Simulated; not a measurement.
In r²SCAN (plane waves, PAW), N in the hexagonal phase (P6_3/mmc; N on 4f) relaxes to a = 3.830 Å, c = 8.162 Å.

The Kohn–Sham gap is 8.16 eV (smallest direct gap 8.18 eV). The valence maximum lies on the K–Γ line, 48 % of the way from K and the conduction minimum at M (3 equivalent valleys).

The first step of the workflow began from a Materials Project structure, measured or hypothetical; the Crystallography Open Database copy checked does not list it. It is not the usual solid phase (space group No. 205). Symmetry was held in the r²SCAN relaxation; its stability against distortions is not shown here. The substance is a gas or liquid at ambient conditions. A crystal of weakly bound molecules computed without a dispersion correction: the cell and the soft elastic constants depend strongly on that.

Potentials: the later of the program's two PAW sets.
